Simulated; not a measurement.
AlH3 in space group R-3c (No. 167; Al on 6b, H on 18e), the unnamed program at the PBEsol level (PAW). The conduction-band minimum lies at Γ, with 1 equivalent valley. Second derivatives d²E/dk² of the lowest band at one valley (eV·Å²), along Cartesian directions:

```json
[
 {"direction": "[100]", "d²E/dk²": "16.35"},
 {"direction": "[010]", "d²E/dk²": "16.35"},
 {"direction": "[001]", "d²E/dk²": "40.22"},
 {"direction": "[110]", "d²E/dk²": "16.35"},
 {"direction": "[101]", "d²E/dk²": "28.30"},
 {"direction": "[011]", "d²E/dk²": "28.30"}
]
```

### Question
Find the principal effective masses, the density-of-states mass and the conductivity mass.

### Answer
Off-diagonal terms follow from H_xy = H[110] − (H_xx + H_yy)/2, and m*/mₑ = 7.620 eV·Å² over each eigenvalue: 0.19, 0.47, 0.47. One valley's DOS mass (m₁m₂m₃)^(1/3) = 0.35, conductivity mass 3/(Σ 1/mᵢ) = 0.31 mₑ.

### Question
What effective density of states Nc follows at 300 K for parabolic valleys?

### Answer
Nc = 2.509e19 × 1 × (0.35)^(3/2) ≈ 5.2e18 cm⁻³.

The first step of the workflow began from a Materials Project structure, measured or hypothetical; the Crystallography Open Database files this formula in space group No. 167, but the cells were not matched. Whether it is the stable phase at ambient conditions was not checked. Symmetry was held in the PBEsol relaxation; whether a distortion lowers the energy is not shown.

Potentials: the later of the program's two PAW sets.

Edges and masses are those of Kohn–Sham bands, whose gap is no quasiparticle gap.
